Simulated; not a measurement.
SiC in space group P6_222 (No. 180; Si on 3d, C on 3c) at seven volumes, the unnamed program at the r²SCAN level (PAW), shape and atoms relaxed at each. One row is withheld.

```json
[
 {"V (Å³/atom)": "8.729", "P (GPa)": "26.09", "gap on the k-mesh (eV)": "1.01"},
 {"V (Å³/atom)": "9.017", "P (GPa)": "16.09", "gap on the k-mesh (eV)": "1.08"},
 {"V (Å³/atom)": "9.305", "P (GPa)": "?", "gap on the k-mesh (eV)": "?"},
 {"V (Å³/atom)": "9.593", "P (GPa)": "0.00", "gap on the k-mesh (eV)": "1.18"},
 {"V (Å³/atom)": "9.880", "P (GPa)": "-6.43", "gap on the k-mesh (eV)": "1.22"},
 {"V (Å³/atom)": "10.168", "P (GPa)": "-11.98", "gap on the k-mesh (eV)": "1.26"},
 {"V (Å³/atom)": "10.456", "P (GPa)": "-16.75", "gap on the k-mesh (eV)": "1.29"}
]
```

Problem. Fit the shown pressures and predict the withheld one.

Solution. P = (3/2)B₀(x^(7/2) − x^(5/2))[1 + (3/4)(B′ − 4)(x − 1)] with x = (V₀/V)^(2/3). Least squares on the six rows gives V₀ = 9.593 Å³/atom, B₀ = 230 GPa, B′ = 3.90. At V = 9.305, x = 1.0205 and P = 7.44 GPa. The run itself gave 7.46 GPa.

Problem. Do the same for the gap.

Solution. A parabola in y = ln(V/V₀) gives E_g = 1.18 + (1.5)y + (-3)y² eV; at y = -0.0305 that is 1.13 eV. The run gave 1.13 eV.

The start of the workflow was typed in or built on a structure type; neither database checked (COD, Materials Project) lists it. It is not the phase usual at ambient conditions (space group No. 186, 216). Symmetry was held in the r²SCAN relaxation; its stability against distortions is not shown here. Its formation energy is positive at this level, so the cell may be metastable or incomplete.

Potentials: the later of the program's two PAW sets.
